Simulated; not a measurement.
# Calculated with an electronic-structure code: Ca3V2O7, relaxation

input.yaml:

```yaml
crystal:
  lattice:
    - [0.0, 3.674273, 0.0]
    - [3.674273, 0.0, 0.0]
    - [1.837137, 1.837137, -9.687159]
  atoms:
    - { symbol: O, position: [0.0, 0.0, 0.0] }
    - { symbol: Ca, position: [0.3114, 0.3114, 0.3772] }
    - { symbol: Ca, position: [0.6886, 0.6886, 0.6228] }
    - { symbol: O, position: [0.5872, 0.0872, 0.8256] }
    - { symbol: O, position: [0.0872, 0.5872, 0.8256] }
    - { symbol: O, position: [0.4128, 0.9128, 0.1744] }
    - { symbol: O, position: [0.9128, 0.4128, 0.1744] }
    - { symbol: V, position: [0.0987, 0.0987, 0.8026] }
    - { symbol: V, position: [0.9013, 0.9013, 0.1974] }
    - { symbol: O, position: [0.1999, 0.1999, 0.6002] }
    - { symbol: O, position: [0.8001, 0.8001, 0.3998] }
    - { symbol: Ca, position: [0.5, 0.5, 0.0] }
  symmetry: { tolerance: 0.0003 }
kpoints:
  mp_grid: { grid: [5, 5, 5], shift: [0, 0, 0] }
magnetization:
  spin_polarized: false
scf:
  occupations: { method: fermi_dirac }
  lower_state_search: "off"
hamiltonian:
  pseudopotentials: { kind: paw }
  xc: pbe
basis:
  ecutwfc: 420
  fft_grid_basis: typed
relax:
  max_steps: 40
  cell: { p_target: 0.0 }
output:
  forces: true
  stress: true
  eigenvalues: true
  populations: true
  elf: true
  write_potential: true
  volumetric_format: npy
  dos:
    e_range: [-12, 8]
    de: 0.05
    projected: { site_lists: { Ca: [Ca], O: [O], V: [V] } }
  bader: false
checkpoint:
  read: saved_state
```

The command:

```bash
dft run input.yaml --threads 2 --pin off --max-ram 2560MiB --backend cpu --events-out ev --progress --plain --runs-dir out
```

Origin of the cell: a known structure type with other elements, at an estimated volume, so it need not be a known compound.

The smearing width isn't typed, so it takes its default of 0.1 eV.

The saved state is a converged single point of the same cell.

Steps («new basis» is an SCF on plane waves selected anew at the same cell):

```csv
step,ΔF (meV/atom),max force component (eV/Å),P (GPa),volume (Å³),SCF iterations,step was
1,0.0,3.124,12.18,130.78,7,accepted
2,-110.5,0.594,0.93,137.85,8,accepted
3,-113.7,0.384,-0.54,139.62,6,accepted
4,-115.6,0.167,-0.04,138.95,7,accepted
5,-115.7,0.026,0.02,138.95,5,accepted
6,-115.7,0.002,0.00,138.97,5,accepted
7,-119.7,0.002,0.58,138.97,8,new basis
8,-119.6,0.006,0.03,139.44,4,accepted
9,-119.8,0.005,0.03,139.44,7,new basis
```

Step 1, with forces in eV/Å:

```xyz
12
Lattice="0.000 3.674 0.000 3.674 0.000 0.000 1.837 1.837 -9.687" Properties=species:S:1:pos:R:3:forces:R:3 pbc="T T T" step=1
O     0.000    0.000    0.000    0.000    0.000    0.000
Ca    1.837    1.837   -3.654    0.000    0.000    1.123
Ca    3.674    3.674   -6.033    0.000    0.000   -1.123
O     1.837    3.674   -7.998    0.000    0.000    2.362
O     3.674    1.837   -7.998    0.000    0.000    2.362
O     3.674    1.837   -1.689    0.000    0.000   -2.362
O     1.837    3.674   -1.689    0.000    0.000   -2.362
V     1.837    1.837   -7.775    0.000    0.000   -3.124
V     3.674    3.674   -1.912    0.000    0.000    3.124
O     1.837    1.837   -5.814    0.000    0.000   -0.504
O     3.674    3.674   -3.873    0.000    0.000    0.504
Ca    1.837    1.837    0.000    0.000    0.000    0.000
```

Step 2, with forces in eV/Å:

```xyz
12
Lattice="0.000 3.767 0.000 3.767 0.000 0.000 1.884 1.884 -9.714" Properties=species:S:1:pos:R:3:forces:R:3 pbc="T T T" step=2
O     0.000    0.000    0.000    0.000    0.000    0.000
Ca    1.884    1.884   -3.601    0.000    0.000    0.026
Ca    3.767    3.767   -6.113    0.000    0.000   -0.026
O     1.884    3.767   -7.859    0.000    0.000    0.510
O     3.767    1.884   -7.859    0.000    0.000    0.510
O     3.767    1.884   -1.855    0.000    0.000   -0.510
O     1.884    3.767   -1.855    0.000    0.000   -0.510
V     1.884    1.884   -7.799    0.000    0.000   -0.594
V     3.767    3.767   -1.915    0.000    0.000    0.594
O     1.884    1.884   -5.830    0.000    0.000   -0.562
O     3.767    3.767   -3.884    0.000    0.000    0.562
Ca    1.884    1.884    0.000    0.000    0.000    0.000
```

Step 3, with forces in eV/Å:

```xyz
12
Lattice="0.000 3.779 0.000 3.779 0.000 0.000 1.890 1.890 -9.776" Properties=species:S:1:pos:R:3:forces:R:3 pbc="T T T" step=3
O     0.000    0.000    0.000    0.000    0.000    0.000
Ca    1.890    1.890   -3.668    0.000    0.000    0.384
Ca    3.779    3.779   -6.108    0.000    0.000   -0.384
O     1.890    3.779   -7.868    0.000    0.000   -0.036
O     3.779    1.890   -7.868    0.000    0.000   -0.036
O     3.779    1.890   -1.909    0.000    0.000    0.036
O     1.890    3.779   -1.909    0.000    0.000    0.036
V     1.890    1.890   -7.866    0.000    0.000    0.014
V     3.779    3.779   -1.910    0.000    0.000   -0.014
O     1.890    1.890   -5.918    0.000    0.000    0.311
O     3.779    3.779   -3.858    0.000    0.000   -0.311
Ca    1.890    1.890    0.000    0.000    0.000    0.000
```

Step 4, with forces in eV/Å:

```xyz
12
Lattice="0.000 3.779 0.000 3.779 0.000 0.000 1.889 1.889 -9.731" Properties=species:S:1:pos:R:3:forces:R:3 pbc="T T T" step=4
O     0.000    0.000    0.000    0.000    0.000    0.000
Ca    1.889    1.889   -3.613    0.000    0.000   -0.027
Ca    3.779    3.779   -6.119    0.000    0.000    0.027
O     1.889    3.779   -7.830    0.000    0.000   -0.044
O     3.779    1.889   -7.830    0.000    0.000   -0.044
O     3.779    1.889   -1.902    0.000    0.000    0.044
O     1.889    3.779   -1.902    0.000    0.000    0.044
V     1.889    1.889   -7.822    0.000    0.000    0.167
V     3.779    3.779   -1.910    0.000    0.000   -0.167
O     1.889    1.889   -5.867    0.000    0.000   -0.127
O     3.779    3.779   -3.865    0.000    0.000    0.127
Ca    1.889    1.889    0.000    0.000    0.000    0.000
```

Step 5, with forces in eV/Å:

```xyz
12
Lattice="0.000 3.778 0.000 3.778 0.000 0.000 1.889 1.889 -9.733" Properties=species:S:1:pos:R:3:forces:R:3 pbc="T T T" step=5
O     0.000    0.000    0.000    0.000    0.000    0.000
Ca    1.889    1.889   -3.613    0.000    0.000   -0.010
Ca    3.778    3.778   -6.120    0.000    0.000    0.010
O     1.889    3.778   -7.832    0.000    0.000   -0.010
O     3.778    1.889   -7.832    0.000    0.000   -0.010
O     3.778    1.889   -1.901    0.000    0.000    0.010
O     1.889    3.778   -1.901    0.000    0.000    0.010
V     1.889    1.889   -7.820    0.000    0.000    0.026
V     3.778    3.778   -1.913    0.000    0.000   -0.026
O     1.889    1.889   -5.872    0.000    0.000   -0.020
O     3.778    3.778   -3.861    0.000    0.000    0.020
Ca    1.889    1.889    0.000    0.000    0.000    0.000
```

Step 7, with forces in eV/Å:

```xyz
12
Lattice="0.000 3.779 0.000 3.779 0.000 0.000 1.890 1.890 -9.729" Properties=species:S:1:pos:R:3:forces:R:3 pbc="T T T" step=7
O     0.000    0.000    0.000    0.000    0.000    0.000
Ca    1.890    1.890   -3.611    0.000    0.000    0.001
Ca    3.779    3.779   -6.118    0.000    0.000   -0.001
O     1.890    3.779   -7.830    0.000    0.000    0.000
O     3.779    1.890   -7.830    0.000    0.000    0.000
O     3.779    1.890   -1.900    0.000    0.000    0.000
O     1.890    3.779   -1.900    0.000    0.000    0.000
V     1.890    1.890   -7.817    0.000    0.000   -0.002
V     3.779    3.779   -1.913    0.000    0.000    0.002
O     1.890    1.890   -5.871    0.000    0.000    0.001
O     3.779    3.779   -3.859    0.000    0.000   -0.001
Ca    1.890    1.890    0.000    0.000    0.000    0.000
```

Step 9, with forces in eV/Å:

```xyz
12
Lattice="0.000 3.786 0.000 3.786 0.000 0.000 1.893 1.893 -9.730" Properties=species:S:1:pos:R:3:forces:R:3 pbc="T T T" step=9
O     0.000    0.000    0.000    0.000    0.000    0.000
Ca    1.893    1.893   -3.610    0.000    0.000    0.002
Ca    3.786    3.786   -6.120    0.000    0.000   -0.002
O     1.893    3.786   -7.831    0.000    0.000    0.000
O     3.786    1.893   -7.831    0.000    0.000    0.000
O     3.786    1.893   -1.899    0.000    0.000    0.000
O     1.893    3.786   -1.899    0.000    0.000    0.000
V     1.893    1.893   -7.818    0.000    0.000    0.005
V     3.786    3.786   -1.913    0.000    0.000   -0.005
O     1.893    1.893   -5.872    0.000    0.000   -0.003
O     3.786    3.786   -3.859    0.000    0.000    0.003
Ca    1.893    1.893    0.000    0.000    0.000    0.000
```

- Free energy lowered by: 119.8 meV/atom
- Volume change: 6.62 %
- Final pressure: 0.03 GPa
- Relaxation steps listed: 9
- Formation energy (elements under the same functional, gases as molecules, uncorrected): -2.742 eV/atom
- Gap on the mesh: none (metal)

Caveats: no spin polarisation, so a magnetic state may lie lower; the k mesh is coarse if the cell is a metal; the relaxation held the start's symmetry, so the end may be a saddle point.

Time: 58 s on 2 threads of Arm Neoverse V1 (shared host), peak memory 0.51 GiB, from a saved density.
